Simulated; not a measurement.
Input:

Cd₂SeS:
```cif
data_Cd2SSe
_chemical_formula_sum 'Cd2 Se1 S1'
_space_group_name_H-M_alt 'P 1'
_space_group_IT_number 1
_cell_length_a 4.15740
_cell_length_b 4.15740
_cell_length_c 6.79698
_cell_angle_alpha 90.000
_cell_angle_beta 90.000
_cell_angle_gamma 120.000
loop_
_space_group_symop_operation_xyz
  'x, y, z'
loop_
_atom_site_label
_atom_site_type_symbol
_atom_site_fract_x
_atom_site_fract_y
_atom_site_fract_z
_atom_site_occupancy
Cd1 Cd 0.00000 0.00000 0.48858 1
Cd2 Cd 0.33333 0.66667 0.01058 1
Se1 Se 0.33333 0.66667 0.62715 1
S1 S 0.00000 0.00000 0.12168 1
```

This is the LDA-relaxed structure.

All from LDA in a plane-wave PAW code, unless another level is named. Estimate the electronic dielectric constant ε∞ (DFPT).

7.32 (xx = yy), 7.27 (zz).

Next, the static dielectric constant ε0 (ions relaxed, cell fixed)?

10.2 (xx = yy), 10.6 (zz).

Space group P3m1. The workflow started from a Materials Project entry (that database holds measured and hypothetical structures alike); the Crystallography Open Database copy checked does not list it. Its standing as an ambient phase is unchecked. The cell was relaxed with LDA under the symmetry of its start; of distortions, only those at the zone centre were tested. Scalar-relativistic: spin–orbit coupling is off unless named, which matters more the heavier the elements.

Potentials: the later of the program's two PAW sets.
